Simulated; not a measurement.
ZrS₂:
```xyz
3
Lattice="3.6854 0.0000 0.0000 -1.8427 3.1916 0.0000 0.0000 0.0000 6.7692" Properties=species:S:1:pos:R:3 pbc="T T T"
Zr     0.0000     0.0000     0.0000
S      1.8427     1.0639     5.3209
S      0.0000     2.1278     1.4483
```

Relaxed with PBE. Special points in fractions of this cell's reciprocal vectors: Γ (0.000, 0.000, 0.000); M (0.500, 0.000, 0.000); K (0.333, 0.333, 0.000); A (0.000, 0.000, 0.500); L (0.500, 0.000, 0.500); H (0.333, 0.333, 0.500).

Question: List the band energies nearest the valence-band maximum at these points for DFT-PBE with PAW potentials.

Answer: In eV from the valence-band maximum; about four levels below and three above (degenerate sets whole), none deeper than 8.9 eV; points with the same levels are listed once.

```json
[
 {"k": "Γ", "below": "-2.61 -2.61 -0.40 0.00 0.00", "above": "1.69 1.69 2.50"},
 {"k": "M", "below": "-2.36 -2.20 -1.28 -0.96", "above": "1.24 3.36 3.64"},
 {"k": "K", "below": "-3.09 -1.80 -1.80 -1.45", "above": "2.36 3.22 3.22"},
 {"k": "A", "below": "-2.61 -2.61 -1.15 -0.02 -0.02", "above": "1.68 1.68 2.77"},
 {"k": "L", "below": "-2.38 -2.16 -0.95 -0.91", "above": "1.14 3.35 3.63"},
 {"k": "H", "below": "-3.01 -1.73 -1.73 -1.59", "above": "2.39 3.09 3.09"}
]
```

Space group P-3m1 (CdI2 type). The PBE relaxation kept the symmetry of its start. The run is not spin-polarised. The volume lies over 15 % above that of the usual cell of this phase: another minimum, or an error of the functional. A crystal of weakly bound layers computed without a dispersion correction: the cell and the soft elastic constants depend strongly on that. Scalar-relativistic: spin–orbit coupling is off unless named, which matters more the heavier the elements.

Potentials: the later of the program's two PAW sets.
